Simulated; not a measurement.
Mo:
```yaml
crystal:
  lattice:
    - [4.62191, 0.00000, 0.00000]
    - [-2.31095, 4.00269, 0.00000]
    - [0.00000, 0.00000, 2.53446]
  atoms:
    - { symbol: Mo, position: [0.00000, 0.00000, 0.00000] }
    - { symbol: Mo, position: [0.66667, 0.33333, 0.50000] }
    - { symbol: Mo, position: [0.33333, 0.66667, 0.50000] }
```

Relaxed with PBEsol. Special points in fractions of this cell's reciprocal vectors: Γ (0.000, 0.000, 0.000); M (0.500, 0.000, 0.000); K (0.333, 0.333, 0.000); A (0.000, 0.000, 0.500); L (0.500, 0.000, 0.500); H (0.333, 0.333, 0.500).

**Question.** List the band energies nearest the Fermi level at these points for DFT-PBEsol with spin–orbit coupling with PAW potentials.

**Answer.** In eV from the Fermi level; about four levels below and three above (degenerate sets whole), none deeper than 8.9 eV; points with the same levels are listed once.

```
k                    below                above
-  -----------------------  -------------------
Γ  -0.60 -0.60 -0.42 -0.42  1.82 1.82 1.89 1.89
M  -2.20 -2.20 -2.13 -2.13  0.90 0.90 1.30 1.30
K  -0.73 -0.73 -0.71 -0.71  1.58 1.58 1.58 1.58
A  -1.24 -1.24 -1.12 -1.12  0.11 0.11 0.23 0.23
L  -0.22 -0.22 -0.15 -0.15  1.23 1.23 1.33 1.33
H  -0.08 -0.08 -0.05 -0.05  3.52 3.52 3.89 3.89
```

Space group P6/mmm. The start of the workflow was typed in or built on a structure type; neither database checked (COD, Materials Project) lists it. It is not the phase usual at ambient conditions (space group No. 229). The cell was relaxed with PBEsol under the symmetry of its start. At this level the phase is dynamically unstable (imaginary phonons). The run is not spin-polarised.

Potentials: the earlier of the program's two PAW sets. The files were generated under PBE; for other functionals the program regenerates the frozen cores, and for LDA and PBEsol the local potential too.
